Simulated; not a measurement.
The relaxed structure here is a generated cell of MoRu: the first start was made by placing the elements on the sites of a structure type, and the end was not matched to a known phase here, so it may be hypothetical.

A relaxed structure of MoRu. Space group Cmmm (No. 65), AFLOW prototype AB_oC8_65_j_g (as in VIr). The numbers are results of PBEsol (plane waves to 420 eV, PAW, scalar-relativistic), not measurements.

```cif
data_Mo4Ru4
_chemical_formula_sum 'Ru4 Mo4'
_space_group_name_H-M_alt 'Cmmm'
_space_group_IT_number 65
_space_group_name_Hall '-C 2 2'
_cell_length_a 6.07479
_cell_length_b 6.66144
_cell_length_c 2.84224
_cell_angle_alpha 90.000
_cell_angle_beta 90.000
_cell_angle_gamma 90.000
loop_
_space_group_symop_operation_xyz
  'x, y, z'
  '-x, -y, -z'
  '-x, -y, z'
  'x, y, -z'
  'x, -y, -z'
  '-x, y, z'
  '-x, y, -z'
  'x, -y, z'
  'x+1/2, y+1/2, z'
  '-x+1/2, -y+1/2, -z'
  '-x+1/2, -y+1/2, z'
  'x+1/2, y+1/2, -z'
  'x+1/2, -y+1/2, -z'
  '-x+1/2, y+1/2, z'
  '-x+1/2, y+1/2, -z'
  'x+1/2, -y+1/2, z'
loop_
_atom_site_label
_atom_site_type_symbol
_atom_site_symmetry_multiplicity
_atom_site_Wyckoff_symbol
_atom_site_fract_x
_atom_site_fract_y
_atom_site_fract_z
_atom_site_occupancy
Ru1 Ru 4 j 0.50000 0.28689 0.50000 1
Mo1 Mo 4 g 0.29385 0.00000 0.00000 1
```
(The calculation used a cell of 4 atoms; values per cell refer to that cell.)

- Volume per atom: 14.38 Å³
- Density: 11.38 g/cm³
- Band gap: no gap (metallic)
- Density of states at the Fermi level: about 0.55 states/eV/atom (0.05 eV Fermi–Dirac broadening, 10×10×16 k-mesh)
- Shortest distances: Mo–Mo 2.50 Å; Mo–Ru 2.69 Å; Ru–Ru 2.84 Å
- k-mesh: 10×10×16

Band energies at high-symmetry points (eV from the Fermi level; labels of this space group; no spin-orbit coupling), from −5 eV up to 1.4 eV:

| point | energies |
|---|---|
| Γ | -2.88 -2.58 -2.08 -1.70 -1.17 -1.02 -0.51 -0.11 0.03 0.19 0.63 |
| Y | -4.80 -4.61 -4.53 -3.93 -3.84 -3.37 -3.08 -2.43 -1.92 -1.84 -1.33 -1.24 -1.13 -0.90 -0.12 -0.10 0.52 1.21 |
| C0 | -4.83 -4.60 -4.58 -3.96 -3.85 -3.47 -2.92 -2.44 -2.11 -1.63 -1.37 -1.22 -1.15 -0.97 -0.14 -0.03 0.55 1.22 |
| Σ0 | -4.83 -4.60 -4.58 -3.96 -3.85 -3.47 -2.92 -2.44 -2.11 -1.63 -1.37 -1.22 -1.15 -0.97 -0.14 -0.03 0.55 1.22 |
| Z | -4.41 -4.29 -3.85 -3.65 -3.43 -3.41 -3.34 -3.11 -2.66 -2.43 -2.25 -1.20 -1.17 -0.20 0.63 1.07 |
| A0 | -4.50 -4.18 -3.64 -3.40 -0.65 -0.35 -0.16 0.86 1.23 |
| E0 | -4.50 -4.18 -3.64 -3.40 -0.65 -0.35 -0.16 0.86 1.23 |
| T | -4.51 -4.20 -3.64 -3.41 -0.66 -0.33 -0.01 1.05 1.31 |

No spin polarisation in the result.

The run could not lose the symmetry of its start; a randomly shaken copy of 8 atoms returns to this structure.
